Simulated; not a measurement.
Data:

CuAu:
```cif
data_AuCu
_chemical_formula_sum 'Cu1 Au1'
_space_group_name_H-M_alt 'P 1'
_space_group_IT_number 1
_cell_length_a 2.83479
_cell_length_b 2.83479
_cell_length_c 3.53646
_cell_angle_alpha 90.000
_cell_angle_beta 90.000
_cell_angle_gamma 90.000
loop_
_space_group_symop_operation_xyz
  'x, y, z'
loop_
_atom_site_label
_atom_site_type_symbol
_atom_site_fract_x
_atom_site_fract_y
_atom_site_fract_z
_atom_site_occupancy
Cu1 Cu 0.50000 0.50000 0.50000 1
Au1 Au 0.00000 0.00000 0.00000 1
```

This is the PBEsol-relaxed structure.

Task: All from DFT-PBEsol with PAW potentials, unless another level is named. Give the density of states at the Fermi level.

Result: 0.31 states/eV per atom (mean over ±0.08 eV).

Task: What about the formation energy from the elements (no fitted shifts)?

Result: -0.058 eV/atom.

Task: Next, the gap with spin–orbit coupling?

Result: none (metallic).

Space group P4/mmm (L1₀ or tetragonal B2). The cell was relaxed with PBEsol under the symmetry of its start; of distortions, only those at the zone centre were tested. The run is not spin-polarised. The references are the lowest solids computed at this level, not always the standard phases. Scalar-relativistic: spin–orbit coupling is off unless named, which matters more the heavier the elements.

Potentials: the earlier of the program's two PAW sets. The files were generated under PBE; for other functionals the program regenerates the frozen cores, and for LDA and PBEsol the local potential too.
